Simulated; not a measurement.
BeO (wurtzite, P6_3mc), DFT-LDA with PAW potentials, all energies at zero smearing, with the estimated change up to a 700 eV cutoff added, with one set of potentials and settings (totals compare only within such a set). Cell of 4 atoms (2 Be, 2 O): -1293.543 eV.

```
element                            reference phase  E (eV/atom)
-------  -----------------------------------------  -----------
Be                   P6_3/mmc, 2 atoms in the cell     -88.2331
O        C2/m, 4 atoms in the cell, spin-polarised    -552.6597
```

Formation energy per atom, worked out: (-1293.543 − 2×(-88.2331) − 2×(-552.6597))/4 = -2.939 eV/atom (-284 kJ per mol of atoms), at 0 K, without zero-point energy or fitted corrections.

Symmetry was held in the LDA relaxation; phonons on a q-mesh show no instability. The references are the lowest solids computed at this level, not always the standard phases (solids in place of the gases).

Potentials: the earlier of the program's two PAW sets. The files were generated under PBE; for other functionals the program regenerates the frozen cores, and for LDA and PBEsol the local potential too.
